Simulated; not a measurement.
# Profile along the Ca–N line in Ca3PN (anti-perovskite)

Ca3PN (anti-perovskite)

```
Ca3PN
1.0
    4.69929     0.00000     0.00000
    0.00000     4.69929     0.00000
    0.00000     0.00000     4.69929
Ca P N
3 1 1
Direct
  0.50000   0.00000   0.50000
  0.00000   0.50000   0.50000
  0.50000   0.50000   0.00000
  0.00000   0.00000   0.00000
  0.50000   0.50000   0.50000
```

Fields along a shortest Ca–N line of a {100} plane (2.35 Å), from Ca to N, interpolated on the slice's grid (step about 0.1 Å). Calculation: r2SCAN (plane waves to 500 eV, PAW, scalar-relativistic). k mesh 7×7×7. Near the nuclei the fields are pseudised (PAW); where an atom keeps semicore shells as valence, they peak there. Ca3PN was relaxed with its symmetry unable to fall.

| distance from Ca (Å) | valence electron density (e/Å³) | electron localisation function |
|---|---|---|
| 0.00 | 6.83 | x |
| 0.24 | 6.27 | x |
| 0.47 | 4.20 | x |
| 0.71 | 1.79 | 0.81 |
| 0.94 | 0.57 | 0.31 |
| 1.18 | 0.33 | 0.13 |
| 1.41 | 0.51 | 0.59 |
| 1.65 | 1.12 | 0.81 |
| 1.88 | 2.44 | x |
| 2.12 | 3.48 | x |
| 2.35 | 3.42 | x |

x: too close to a nucleus for the ELF to mean much.

Density on the Ca–N line (2.35 Å) at its midpoint: 0.33 e/Å³. ELF at that point: 0.13.
